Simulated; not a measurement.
NbAgSe2O7 at a changed volume: ⁹³Nb nuclear quadrupole resonance

Cell: a diffraction structure from the COD, relaxed with PBE at fixed cell and then changed (volume scaled by 1.04).

```cif
data_NbAgSe2O7
_symmetry_space_group_name_H-M 'Cmcm'
_symmetry_Int_Tables_number 63
_cell_length_a 10.9553
_cell_length_b 7.8945
_cell_length_c 7.4599
_cell_angle_alpha 90.000
_cell_angle_beta 90.000
_cell_angle_gamma 90.000
loop_
_atom_site_label
_atom_site_type_symbol
_atom_site_symmetry_multiplicity
_atom_site_Wyckoff_symbol
_atom_site_fract_x
_atom_site_fract_y
_atom_site_fract_z
Nb Nb 4 a 0.0000 0.0000 0.5000
Ag Ag 4 b 0.5000 0.0000 0.0000
Se Se 8 g 0.2887 0.7647 0.2500
O9 O 8 g 0.3546 0.9607 0.2500
O13 O 16 h 0.3687 0.6711 0.4353
O21 O 4 c 0.5000 0.5798 0.7500
```

One atom of each set is listed; the run and its k-mesh use a cell of 22 atoms with edges of 6.75, 6.75, 7.46 Å.

The numbers come from a DFT calculation (PBE, plane waves and PAW, scalar-relativistic, 420 eV cutoff, Γ-centred 4×4×3 k-points, Fermi–Dirac smearing 0.02 eV).

⁹³Nb: I = 9/2, Q = -320.0 mb (year-2017 value). Static lattice, zero field.

Question: The simulated lines lie at 3.68, 7.20, 10.8, 14.4 MHz. What are |C_Q|, η and |V_zz| at Nb?

Answer: For I = 9/2 and η = 0 the lines are |C_Q|/24 times 1, 2, 3 and 4; η shifts the lowest up most. Here |C_Q| = 86.6 MHz, η = 0.05 and |V_zz| = 11.20 × 10²¹ V/m². The calculation gives V_zz negative; the lines don't show the sign. The site has 6 O at 1.97–2.03 Å.

Without spin–orbit coupling (the program notes it for Nb) the gradients can shift by some per cent, and by up to a factor of two, as the program warns. The atoms aren't relaxed in the changed cell (largest force 0.9 eV/Å).

The run behind this (22 atoms in its input) needed 91 s of wall time on one thread of AMD EPYC 7R43 (Zen 3). Command: `dft run input.yaml --threads 1 --pin off --max-ram 3072MiB --backend cpu --events-out ev --progress --plain --runs-dir out`. The host was shared, so the time is rough. The program was a development build.
